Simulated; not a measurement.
A plane-wave DFT run (scalar-relativistic PAW potentials unless the input names others): input and command.

```yaml
crystal:
  lattice:
    - [-2.708914914, -2.708914914, 5.2688227651]
    - [-2.708914914, -2.708914914, -5.2688227651]
    - [5.417829828, -5.417829828, 0.0]
  atoms:
    - { symbol: Ga, position: [-0.0016562449, 0.0010070996, -0.0126061933], spin: 1.0 }
    - { symbol: Zn, position: [0.493644316, 0.5001963684, 0.515337216] }
    - { symbol: Zn, position: [0.4976823902, 0.0012403879, 0.2521988372] }
    - { symbol: Si, position: [0.9986794832, -0.0110268582, 0.502596141] }
    - { symbol: Si, position: [0.5042947459, 0.5097603548, -0.0030382469] }
    - { symbol: Si, position: [0.5035912254, -0.0102401195, 0.7500609912] }
    - { symbol: Si, position: [0.0040718485, 0.5060386931, 0.2492115502] }
    - { symbol: P, position: [0.3675832993, 0.1146206856, 0.5131726253] }
    - { symbol: P, position: [0.8763862152, 0.6109503787, -0.0016488944] }
    - { symbol: P, position: [0.882869562, 0.6231118165, 0.4941385932] }
    - { symbol: P, position: [0.3890841578, 0.1365675936, 0.9894349156] }
    - { symbol: P, position: [0.8856306873, 0.1330817954, 0.2564722907] }
    - { symbol: P, position: [0.354999295, 0.6286479159, 0.7673730068] }
    - { symbol: P, position: [0.8704948597, 0.1394081392, 0.7313763294] }
    - { symbol: P, position: [0.3726441594, 0.6166357489, 0.2459208381] }
basis:
  ecutwfc: 420
  xc_grid: 2
kpoints:
  mp_grid: { grid: [2, 2, 2], shift: [0.5, 0.5, 0.5] }
hamiltonian:
  xc: pbe
scf:
  occupations: { method: gaussian, width: 1.0 }
  max_iter: 75
output:
  forces: true
  eigenvalues: true
magnetization:
  spin_polarized: true
```

```bash
dft run input.yaml --threads 4 --pin off --max-ram 8192MiB --backend cpu --events-out ev --progress --plain --runs-dir out
```

Abridged log:
```
Basis set: ecut = 420 eV, 6021 PW (Γ), exchange–correlation on 90×90×108 points (8 copies of the dense FFT grid, shifted against one another)
Bands: 69, of which v1, the nominal top of the filled ones, is band 47 counted from 1 (46 counted from 0)
Symmetry: 1 space group operations
k-points: 4 of 8 (time reversal used)
SCF iter   1: F=—  HF=-19015.268214 eV  |F-HF|=—  |Δ(HF+E_count)|=         —  Δρ=3.55e-2 (↑3.45e-2 ↓3.55e-2) dr2=7.53e0  dr2_m=1.98e0  M=0.013 μB ∫|m|=0.091 μB  β_m=0.30  ethr=3.10e-3  ⟨swp⟩=8.0  Hψ=2914  notcnv=0
spin=Collinear: Resta preconditioning applied to the charge; magnetization (m = ρ↑ − ρ↓) channel mixes plain (no charge-response kernel on spin).
SCF iter   2: F=—  HF=-19014.155907 eV  |F-HF|=—  |Δ(HF+E_count)|=    1.11e0  Δρ=2.48e-2 (↑2.35e-2 ↓2.48e-2) dr2=2.99e0  dr2_m=9.97e-1  M=0.009 μB ∫|m|=0.070 μB  β_m=0.30  ethr=3.10e-3  ⟨swp⟩=2.0  Hψ=734  notcnv=0
SCF iter   3: F=—  HF=-19013.538565 eV  |F-HF|=—  |Δ(HF+E_count)|=   6.17e-1  Δρ=1.53e-2 (↑1.40e-2 ↓1.53e-2) dr2=4.11e-1  dr2_m=4.98e-1  M=0.007 μB ∫|m|=0.052 μB  β_m=0.30  ethr=3.10e-3  ⟨swp⟩=2.0  Hψ=934  notcnv=0
SCF iter   4: F=—  HF=-19013.517810 eV  |F-HF|=—  |Δ(HF+E_count)|=   2.08e-2  Δρ=9.73e-3 (↑9.51e-3 ↓9.73e-3) dr2=6.91e-2  dr2_m=2.48e-1  M=0.005 μB ∫|m|=0.039 μB  β_m=0.30  ethr=4.42e-4  ⟨swp⟩=2.0  Hψ=874  notcnv=0
SCF iter   5: F=—  HF=-19013.533574 eV  |F-HF|=—  |Δ(HF+E_count)|=   1.58e-2  Δρ=6.76e-3 (↑6.76e-3 ↓6.51e-3) dr2=8.12e-3  dr2_m=1.23e-1  M=0.003 μB ∫|m|=0.030 μB  β_m=0.30  ethr=7.43e-5  ⟨swp⟩=2.6  Hψ=1004  notcnv=0
SCF iter   6: F=—  HF=-19013.541742 eV  |F-HF|=—  |Δ(HF+E_count)|=   8.17e-3  Δρ=4.71e-3 (↑4.64e-3 ↓4.71e-3) dr2=2.59e-3  dr2_m=6.15e-2  M=0.002 μB ∫|m|=0.023 μB  β_m=0.30  ethr=8.73e-6  ⟨swp⟩=2.9  Hψ=806  notcnv=0
SCF iter   7: F=—  HF=-19013.546201 eV  |F-HF|=—  |Δ(HF+E_count)|=   4.46e-3  Δρ=3.34e-3 (↑3.24e-3 ↓3.34e-3) dr2=4.61e-4  dr2_m=3.06e-2  M=0.001 μB ∫|m|=0.018 μB  β_m=0.30  ethr=2.78e-6  ⟨swp⟩=2.1  Hψ=897  notcnv=0
Mixer restart at iter 7: flushing history
spin-set hold released at iteration 7 (site moments contracting): the magnetisation degrees of freedom join the quasi-Newton model from the next iteration; the mixer history was flushed
SCF iter   8: F=—  HF=-19013.547815 eV  |F-HF|=—  |Δ(HF+E_count)|=   1.61e-3  Δρ=2.33e-3 (↑2.31e-3 ↓2.33e-3) dr2=2.54e-4  dr2_m=1.52e-2  M=0.001 μB ∫|m|=0.014 μB  β_m=0.65  ethr=4.96e-7  ⟨swp⟩=1.9  Hψ=617  notcnv=0
SCF iter   9: F=—  HF=-19013.549717 eV  |F-HF|=—  |Δ(HF+E_count)|=   1.90e-3  Δρ=6.53e-5 (↑6.53e-5 ↓5.60e-5) dr2=3.56e-5  dr2_m=1.90e-6  M= 0.000 μB ∫|m|=0.003 μB  β_m=0.58  ethr=2.73e-7  ⟨swp⟩=2.0  Hψ=971  notcnv=0
SCF iter  10: F=—  HF=-19013.549714 eV  |F-HF|=—  |Δ(HF+E_count)|=   2.81e-6  Δρ=3.78e-5 (↑2.92e-5 ↓3.78e-5) dr2=9.39e-6  dr2_m=9.97e-7  M= 0.000 μB ∫|m|=0.002 μB  β_m=0.63  ethr=3.82e-8  ⟨swp⟩=2.0  Hψ=929  notcnv=0
SCF iter  11: F=—  HF=-19013.549723 eV  |F-HF|=—  |Δ(HF+E_count)|=   9.01e-6  Δρ=1.69e-5 (↑1.60e-5 ↓1.69e-5) dr2=3.11e-6  dr2_m=2.80e-7  M= 0.000 μB ∫|m|=0.001 μB  β_m=0.82  ethr=1.01e-8  ⟨swp⟩=2.0  Hψ=947  notcnv=0
SCF iter  12: F=—  HF=-19013.549729 eV  |F-HF|=—  |Δ(HF+E_count)|=   5.80e-6  Δρ=1.06e-5 (↑1.05e-5 ↓1.06e-5) dr2=9.64e-7  dr2_m=3.07e-8  M= 0.000 μB ∫|m|=0.000 μB  β_m=0.70  ethr=3.35e-9  ⟨swp⟩=2.0  Hψ=924  notcnv=0
SCF iter  13: F=—  HF=-19013.549729 eV  |F-HF|=—  |Δ(HF+E_count)|=   6.25e-7  Δρ=3.40e-6 (↑3.40e-6 ↓3.40e-6) dr2=1.46e-7  dr2_m=8.11e-10  M= 0.000 μB ∫|m|=0.000 μB  β_m=0.68  ethr=1.04e-9  ⟨swp⟩=2.0  Hψ=818  notcnv=0
SCF iter  14: F=-19013.549729 eV  HF=-19013.549729 eV  |F-HF|=3.23e-9  |Δ(HF+E_count)|=   9.70e-8  Δρ=6.69e-7 (↑6.69e-7 ↓6.64e-7) dr2=9.34e-9  dr2_m=3.42e-11  M= 0.000 μB ∫|m|=0.000 μB  ethr=1.08e-10  ⟨swp⟩=12.5  Hψ=2574  notcnv=0
SCF 1 converged in 14 iterations: F = -19013.549729 eV  dr2 = 9.34e-9
WARN: the starting moments were not kept: the SCF closed with an absolute magnetisation of 1.3e-5 μB, where they sum to 1 μB in size (1 site). That is at most 0.1 of that sum. Measured as dr2_m measures the in/out step, that magnetisation stands 5.1e-12 eV from none, at or under the dr2_threshold of 1.0e-7 eV: it is no larger than a step whose dr2_m would equal this threshold. The system may hold no moment; this SCF shows only that its start led to no more than that. To try another start: raise the starting moments (crystal.atoms[].spin, magnetization.per_species, magnetization.initial_magneti ...
SCF converged after 14 iterations
Magnetization:  0.0000 μB (46.5000 up, 46.5000 down)
Absolute magnetization: 0.0000 μB (∫|ρ↑−ρ↓|, with the PAW one-centre terms)
Spin contamination: 0.0000 ħ² per cell (⟨S²⟩ above its minimum at these occupations)
Per-site moments (μB) at R_I (Å): [(-1.00646394e-6, 0.99492183), (1.16385585e-8, 0.98578733), (1.14474239e-8, 0.98033622), (2.84662401e-7, 0.93565541), (3.10034446e-7, 0.93197645), (2.99331806e-7, 0.93012130), (4.10763182e-7, 0.93138004), (-4.52262658e-8, 0.93931717), (-5.05931887e-7, 0.94099800), (-4.42354282e-7, 0.93138004), (2.54927510e-7, 0.94738435), (2.34627568e-7, 0.95369798), (-2.95802285e-7, 0.93012130), (3.09836811e-8, 0.94380178), (-1.31004737e-7, 0.94226138)]
Free energy (F): -19013.549729 eV
Harris-Foulkes:  -19013.549729 eV  (|F-HF|=3.23e-9)
Internal energy: -19012.340033 eV  (E = F + TS)
E sigma→0 (E₀):  -19012.944881 eV
Entropy (-TS):   -1.209696 eV (-80.646 meV/atom)
Fermi energy:    6.341332 eV
--- Forces (eV/Å), atoms counted from 1 ---
  atom   1  Ga     0.08215152     0.04823401     0.05964494
  atom   2  Zn    -0.12343277    -0.05680100    -0.00294773
  atom   3  Zn    -0.01385444     0.00064466     0.02361798
  atom   4  Si     0.05371156     0.17603492     0.07149152
  atom   5  Si    -0.06896069    -0.16525776     0.04665276
  atom   6  Si     0.00760436    -0.00186489     0.00370739
  atom   7  Si    -0.01390567     0.02539173    -0.24941533
  atom   8  P      0.00369640     0.02808873    -0.01508738
  atom   9  P     -0.05894273     0.18294933     0.01064563
  atom  10  P      0.07101054    -0.20497785     0.04029684
  atom  11  P      0.00112184     0.00500275    -0.04438107
  atom  12  P     -0.02681307    -0.09864974    -0.01741939
  atom  13  P      0.00385398     0.02964523     0.06764765
  atom  14  P      0.03681389    -0.06388874    -0.00438609
  atom  15  P      0.04594326     0.09545353     0.00993006
```

Problem. What is wrong with this input?

Solution. The fault is a smearing of electronvolts (scf.occupations: {"method": "gaussian", "width": 0.02} → {"method": "gaussian", "width": 1.0}, the first being the value of the sound run). Setting it back cures it. The run converged all the same, with an energy at zero smearing 10.04 meV/atom below the reference's, largest force 0.251 eV/Å, no gap on the mesh, so convergence alone doesn't show that an input is right. A reference run on usual settings, whose relaxation ended at this geometry, converged, and the end of its own relaxation has largest force 0.019 eV/Å, gap on the mesh 0.24 eV.

It took 6.8 s on 4 threads of Arm Neoverse V2 (shared host), peak memory 0.78 GiB.